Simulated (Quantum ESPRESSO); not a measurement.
**Electric field gradients in BaSrO2 (changed cell)**

```xyz
4
Lattice="3.8034 0.0000 0.0000 0.0000 3.8034 0.0000 0.0000 0.0000 5.5364" Properties=species:S:1:pos:R:3 pbc="T T T"
Ba     1.9017     1.9017     2.7682
Sr     0.0000     0.0000     0.0000
O      1.9017     1.9017     0.0000
O      0.0000     0.0000     2.7682
```
The cell was made here from a computed Materials Project entry: strained by +2 % along the unique axis and by -1 % across it, atoms relaxed (PBE without dispersion, pw.x of a modified build of Quantum ESPRESSO, symmetry kept). The parent is BaSrO2 in P4/mmm; whether this form has been observed was not checked. Stability against distortions was not tested.

Computed: field gradients by a PBE PAW density (pw.x of Quantum ESPRESSO, JTH datasets) with the all-electron reconstruction of Petrilli and co-workers, 22.5 Ha, k-mesh 6×6×4 through Γ.

```tsv
site	site symmetry	Vzz (a.u.)	η_Q	∣C_Q∣ (MHz)
Ba (atom 1)	4/mmm	0.518	0.00	29.8 (¹³⁷Ba)
Sr (atom 2)	4/mmm	0.222	0.00	15.9 (⁸⁷Sr)
O1 (atom 3)	4/mmm	-0.200	0.00	1.20 (¹⁷O)
O2 (atom 4)	4/mmm	0.399	0.00	2.40 (¹⁷O)
```

Quadrupole moments taken as inputs (sizes, barn, from the tables of PySCF and pymatgen): ¹³⁷Ba 0.245, ⁸⁷Sr 0.305, ¹⁷O 0.0256.

Convention: |Vzz| is the largest principal value, η_Q = (Vxx − Vyy)/Vzz, |C_Q| = |eQVzz/h|. Cores are frozen. Against all-electron runs on small test molecules, this scheme's |Vzz| missed by −2 to +6 % on O. Ba, Sr had no test against all-electron runs. Spin–orbit coupling is left out, a limit on Ba.
